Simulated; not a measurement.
Y:
```yaml
crystal:
  lattice:
    - [3.64055, 0.00000, 0.00000]
    - [-1.82027, 3.15281, 0.00000]
    - [0.00000, 0.00000, 5.88011]
  atoms:
    - { symbol: Y, position: [0.33333, 0.66667, 0.25000] }
    - { symbol: Y, position: [0.66667, 0.33333, 0.75000] }
```
The run is spin-polarised; directions of the spins, atom by atom: ↑ ↑.

Relaxed with r²SCAN. Special points in fractions of this cell's reciprocal vectors: Γ (0.000, 0.000, 0.000); M (0.500, 0.000, 0.000); K (0.333, 0.333, 0.000); A (0.000, 0.000, 0.500); L (0.500, 0.000, 0.500); H (0.333, 0.333, 0.500).

**Question.** List the band energies nearest the Fermi level at these points for r²SCAN (plane waves, PAW).

**Answer.** In eV from the Fermi level; about four levels below and three above (degenerate sets whole), none deeper than 8.9 eV; points with the same levels are listed once.

| k | below | above |
|---|---|---|
| Γ ↑ | -5.36 -2.47 | 0.10 1.65 1.65 |
| M ↑ | -2.35 -1.47 -1.11 -0.62 | 0.90 1.53 1.90 |
| K ↑ | -1.36 -1.36 -0.82 -0.47 | 0.70 0.70 2.34 |
| A ↑ | -3.94 -3.94 | 0.45 0.45 1.60 1.60 1.60 1.60 |
| L ↑ | -2.00 -2.00 -0.58 -0.58 | 1.06 1.06 2.79 2.79 |
| H ↑ | -0.48 -0.48 -0.42 -0.42 | 2.74 2.74 4.51 4.51 |
| Γ ↓ | -4.55 -1.42 | 0.72 2.07 2.07 |
| M ↓ | -1.24 -1.08 -0.81 | 0.47 1.58 1.81 |
| K ↓ | -0.71 -0.68 | 0.07 0.07 1.32 1.32 |
| A ↓ | -3.15 -3.15 | 1.23 1.23 2.04 2.04 2.04 2.04 |
| L ↓ | -1.57 -1.57 | 0.58 0.58 1.57 1.57 |
| H ↓ | -0.56 -0.56 | 0.00 0.00 1.15 1.15 |

Space group P6_3/mmc (hcp (Mg type)). The cell was relaxed with r²SCAN under the symmetry of its start. The final state is ferromagnetic, chosen from 5 collinear starts compared on coarse meshes (ties went to the first, and starts can fall back to one state), not a proven ground state. Real yttrium is a paramagnet without ordered moments: the ferromagnetism, and with it the spin splitting of these bands, is a failure of this r²SCAN calculation. Other orbital occupations within this spin state were not tried. Scalar-relativistic: spin–orbit coupling is off unless named, which matters more the heavier the elements.

Potentials: the earlier of the program's two PAW sets. The files were generated under PBE; for other functionals the program regenerates the frozen cores, and for LDA and PBEsol the local potential too.
